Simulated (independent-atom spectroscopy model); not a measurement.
Calculated: specular X-ray reflectivity by Parratt recursion with Névot-Croce roughness and Henke factors; no beam divergence or background; θ is the grazing angle of incidence, not 2θ. Photon energy 10000 eV (λ = 1.2398 Å).

**Question.** A film of InP lies on MgO (density 3.58 g/cm³, roughness 0.43 nm). What thickness, density and surface roughness give this curve?

```csv
θ (°),log₁₀ R
0.07,-0.02
0.09,-0.02
0.11,-0.03
0.13,-0.04
0.15,-0.04
0.17,-0.06
0.19,-0.08
0.21,-0.12
0.23,-0.29
0.25,-0.83
0.27,-1.00
0.29,-1.34
0.31,-1.52
0.33,-1.60
0.35,-1.85
0.37,-2.04
0.39,-2.05
0.41,-2.18
0.43,-2.42
0.45,-2.51
0.47,-2.51
0.49,-2.63
0.51,-2.87
0.53,-2.95
0.55,-2.92
0.57,-3.02
0.59,-3.25
0.61,-3.36
0.63,-3.31
0.65,-3.36
0.67,-3.58
0.69,-3.76
0.71,-3.70
0.73,-3.69
0.75,-3.88
0.77,-4.14
0.79,-4.12
0.81,-4.03
0.83,-4.15
0.85,-4.45
0.87,-4.56
0.89,-4.41
0.91,-4.43
0.93,-4.70
0.95,-5.00
0.97,-4.84
0.99,-4.74
1.01,-4.91
1.03,-5.33
1.05,-5.36
```

**Answer.** The curve was made with thickness 38.9 nm, density 4.39 g/cm³ and roughness 0.97 nm. In a fit the fringe spacing fixes the thickness, the fringe contrast, and the critical angle where the film's is the higher one, the density, and the decay at high angle the roughness. Three successive clear minima on this grid, from 0.77° to 0.95°, give λ/(2Δsin θ) ≈ 39 nm without a refraction correction.
